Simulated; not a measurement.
# Calculated with an electronic-structure code: CdTe₃, single run

The input file (plane waves):

```yaml
crystal:
  lattice:
    - [6.19369723, -0.0429572, -0.01232765]
    - [-0.0429572, 6.08736988, -0.07812229]
    - [-0.01232765, -0.07812229, 6.12952532]
  atoms:
    - { symbol: Cd, position: [0.9403, 0.005736, 0.968297] }
    - { symbol: Te, position: [0.463529, 0.99069, 0.514789] }
    - { symbol: Te, position: [0.007029, 0.527821, 0.533505] }
    - { symbol: Te, position: [0.521633, 0.509143, 0.96941] }
kpoints:
  mp_grid: { grid: [3, 3, 3], shift: [0.0, 0.0, 0.0] }
magnetization:
  spin_polarized: false
scf:
  occupations: { method: fermi_dirac }
  max_iter: 100
hamiltonian:
  pseudopotentials: { kind: paw }
  xc: pbe
basis:
  ecutwfc: 420
output:
  forces: true
  stress: true
  eigenvalues: true
total_charge: 6
```

The command:

```bash
dft run input.yaml --threads 1 --pin off --max-ram 2560MiB --backend cpu --events-out ev --progress --plain --runs-dir out
```

Origin of the cell: a known structure type with other elements, at an estimated volume, so it need not be a known compound.

The smearing width isn't typed, so it takes its default of 0.1 eV.

Output (shortened):

```
SCF iter   1: F=—  HF=-29250.794890 eV  Δρ=2.03e-1  dr2=1.06e2
SCF iter   2: F=—  HF=-29257.166553 eV  Δρ=5.01e-1  dr2=9.94e2  defer=6  recentre
SCF iter   3: F=—  HF=-29219.554538 eV  Δρ=1.14e-1  dr2=4.94e1  defer=5
SCF iter   4: F=—  HF=-29206.022911 eV  Δρ=5.50e-2  dr2=2.53e1  defer=3
[… 9 lines left out …]
SCF iter  14: F=—  HF=-29200.052201 eV  Δρ=6.55e-5  dr2=4.79e-5
SCF iter  15: F=—  HF=-29200.052146 eV  Δρ=2.64e-5  dr2=7.57e-6
SCF iter  16: F=—  HF=-29200.052146 eV  Δρ=5.66e-6  dr2=2.54e-7
SCF iter  17: F=-29200.052146 eV  HF=-29200.052146 eV  Δρ=2.27e-6  dr2=3.99e-8
SCF 1 converged in 17 iterations: F = -29200.052146 eV  dr2 = 3.99e-8
SCF converged after 17 iterations
Free energy (F): -29200.052146 eV
Harris-Foulkes:  -29200.052146 eV  (|F-HF|=1.57e-8)
Internal energy: -29199.850676 eV  (E = F + TS)
E sigma→0 (E₀):  -29199.951411 eV
Entropy (-TS):   -0.201471 eV (-50.368 meV/atom)
[… 17 lines left out …]
--- Forces (eV/Å), atoms counted from 1 ---
  atom   1  Cd     0.056002    -0.095616    -0.036853
  atom   2  Te    -0.383244    -0.548501     0.581674
  atom   3  Te     0.328787     0.424751     0.566572
  atom   4  Te    -0.001545     0.219373    -1.111417
  max |Σ_I F_I| component: 2.44e-5 eV/Å
--- Stress (GPa, compression-positive) ---
       -8.564705      -0.576021       0.084337
       -0.576021      -8.265772       0.026468
        0.084337       0.026468      -7.940473
  P = ⅓ Tr σ = -8.2570 GPa (-82.570 kbar)
```

Task: Why shouldn't this run be trusted?

Result: It holds a charge that the system can't hold: `total_charge` typed as 6. The calculation finished and met its thresholds. Its numbers aren't properties of the system.

Time: 19 s of wall time on 1 CPU thread(s) of a shared host, from the program's own first density.
